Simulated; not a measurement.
Q: Each is relaxed and computed with PBEsol (plane waves, PAW). Which is the only metal?
A. CaO, CsCl type
B. GaP, CsCl type
C. MgO, CsCl type
D. GaAs, P4_2/mnm (Ga on 4g, As on 4f)

A: B, GaP, CsCl type. GaP: metal; CaO: gap 2.69 eV (indirect); MgO: gap 2.47 eV (indirect); GaAs: gap 0.48 eV. Constructed cells (a structure type filled with these elements, in neither database checked): GaP, CsCl type. Typed or built starts, not in the databases checked: GaAs, P4_2/mnm (Ga on 4g, As on 4f). Not the usual ambient phase: GaP, CsCl type; CaO, CsCl type; MgO, CsCl type; GaAs, P4_2/mnm (Ga on 4g, As on 4f). Unstable at this level: GaP, CsCl type; CaO, CsCl type; MgO, CsCl type. All cells were relaxed under the symmetry of their starts (and spin orders); stability against distortions was not tested throughout. Spin–orbit coupling is left out wherever it is not named.

Potentials: the earlier of the program's two PAW sets. The files were generated under PBE; for other functionals the program regenerates the frozen cores, and for LDA and PBEsol the local potential too.
